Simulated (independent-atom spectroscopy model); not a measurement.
Simulated ion backscattering from a thin film (Rutherford cross sections with L'Ecuyer screening, mean atomic weights, no energy loss or resonances); ideal resolution, and atoms about as light as the ion give no peak. Conditions: 2 MeV ⁴He ions, scattering angle 170°.

Question: Which composition gives this spectrum?

```tsv
energy (keV)	relative intensity
1635	72.9
1722	100.0
1775	95.2
```

In this model the signal per atom, relative to the largest, is 0.383 for the peak at 1635, 0.700 for the peak at 1722, 1.00 for the peak at 1775.

A. Cs₂Pd₃Se₈
B. Cs₂Pd₃Se₄
C. Cs₂Pd₅Se₃
D. Cs₂Pd₅Se₅

Answer: B. Assignments: 1635 Se, 1722 Pd, 1775 Cs. Intensity over signal per atom gives Se 72.9/0.383 ≈ 190, Pd 100.0/0.700 ≈ 140, Cs 95.2/1.00 ≈ 95, in the ratio 4 : 3 : 2.
